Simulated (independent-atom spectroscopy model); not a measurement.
**Angle-resolved photoemission from 2.7 nm TiN on GaAs**

Calculated: angle-resolved photoelectron peak ratio of a uniform film on a substrate, with effective attenuation lengths from TPP-2M inelastic mean free paths (nominal band gaps) corrected for elastic scattering by the single-scattering albedo, Dirac-Hartree-Slater cross sections, magic-angle geometry in the dipole approximation. Angles are from the surface normal. Film TiN (4.66 g/cm³) on GaAs (5.32 g/cm³), photon energy 1486.7 eV, peaks Ti 2p3/2 (film) and Ga 2p3/2 (substrate).

Attenuation lengths: 1.72 nm for the film peak in the film, 0.736 nm for the substrate peak in the film and 0.826 nm in the substrate.

The ratio is R = R∞·[1 − exp(−d/(L_f cos θ))]/exp(−d/(L_s cos θ)), with L_f and L_s the first two lengths and R∞ = 1.021 the ratio of the bulk signals, which holds the third.

```
emission angle (°)  film/substrate ratio
                 0                  31.6
                10                  33.7
                20                  41.0
                30                  58.9
                40                   107
                45                   163
                50                   280
```
